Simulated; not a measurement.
The relaxed structure here is a generated cell of ZnSnP2: the first start was made by placing the elements on the sites of a structure type, and the end was not matched to a known phase here, so it may be hypothetical.

The end point of a relaxation of ZnSnP2. All values below come from PBEsol (plane waves to 420 eV, PAW, scalar-relativistic).

```cif
data_P4Sn2Zn2
_chemical_formula_sum 'Zn2 Sn2 P4'
_space_group_name_H-M_alt 'P 1'
_space_group_IT_number 1
_cell_length_a 7.53297
_cell_length_b 7.53297
_cell_length_c 2.77564
_cell_angle_alpha 90.000
_cell_angle_beta 90.000
_cell_angle_gamma 90.000
loop_
_space_group_symop_operation_xyz
  'x, y, z'
loop_
_atom_site_label
_atom_site_type_symbol
_atom_site_fract_x
_atom_site_fract_y
_atom_site_fract_z
_atom_site_occupancy
Zn1 Zn 0.50000 0.00000 0.50000 1
Zn2 Zn 0.00000 0.50000 0.50000 1
Sn1 Sn 0.50000 0.50000 0.00000 1
Sn2 Sn 0.00000 0.00000 0.00000 1
P1 P 0.31093 0.81093 0.00000 1
P2 P 0.68907 0.18907 0.00000 1
P3 P 0.81093 0.68907 0.00000 1
P4 P 0.18907 0.31093 0.00000 1
```

Determine the symmetry and give the standard cell with its independent sites.

Space group P4/mbm (No. 127); a = b = 7.5330 Å, c = 2.7756 Å, α = β = γ = 90.00°

```
atom  site  symmetry       x       y       z
----  ----  --------  ------  ------  ------
Zn      2c      m.mm  0.0000  0.5000  0.5000
Sn      2a     4/m..  0.0000  0.0000  0.0000
P       4g      m.2m  0.1891  0.3109  0.0000
```

Give the shortest distances between elements (the closest pairs, up to five, under 3.6 Å).

P–Zn 2.45 Å; P–Sn 2.74 Å; Zn–Zn 2.78 Å; Sn–Sn 2.78 Å; P–P 2.78 Å.

```json
{
 "volume_per_atom": "19.69 Å³",
 "density": "5.19 g/cm³",
 "band_gap": "no gap (metallic)",
 "Density of states at the Fermi level": "about 0.30 states/eV/atom (0.05 eV Fermi–Dirac broadening, 6×6×17 k-mesh)"
}
```

The run was done without spin polarisation.

The run could not lose the symmetry of its start, so the end can be a saddle point.

It was reached from a disturbed copy of a P4/mmm (No. 123) cell, against which it lies -0.14 eV/atom.
